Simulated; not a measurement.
CaSe (rock salt, space group No. 225) at seven volumes, PBEsol (plane waves, PAW), scaled uniformly. One row is withheld.

```json
[
 {"V (Å³/atom)": "22.985", "P (GPa)": "5.97", "gap on the k-mesh (eV)": "1.60"},
 {"V (Å³/atom)": "23.743", "P (GPa)": "3.67", "gap on the k-mesh (eV)": "1.70"},
 {"V (Å³/atom)": "24.501", "P (GPa)": "1.70", "gap on the k-mesh (eV)": "1.80"},
 {"V (Å³/atom)": "25.259", "P (GPa)": "0.01", "gap on the k-mesh (eV)": "1.88"},
 {"V (Å³/atom)": "26.016", "P (GPa)": "-1.44", "gap on the k-mesh (eV)": "1.95"},
 {"V (Å³/atom)": "26.774", "P (GPa)": "?", "gap on the k-mesh (eV)": "?"},
 {"V (Å³/atom)": "27.532", "P (GPa)": "-3.75", "gap on the k-mesh (eV)": "2.08"}
]
```

Problem. Fit the shown pressures and predict the withheld one.

Solution. P = (3/2)B₀(x^(7/2) − x^(5/2))[1 + (3/4)(B′ − 4)(x − 1)] with x = (V₀/V)^(2/3). Least squares on the six rows gives V₀ = 25.264 Å³/atom, B₀ = 52.0 GPa, B′ = 4.10. At V = 26.774, x = 0.9620 and P = -2.68 GPa. The run itself gave -2.68 GPa.

Problem. Do the same for the gap.

Solution. A parabola in y = ln(V/V₀) gives E_g = 1.88 + (2.6)y + (-4)y² eV; at y = 0.0581 that is 2.02 eV. The run gave 2.02 eV.

Space group Fm-3m (rock salt). Symmetry was held in the PBEsol relaxation. Scalar-relativistic: spin–orbit coupling is off unless named, which matters more the heavier the elements.

Potentials: the later of the program's two PAW sets.
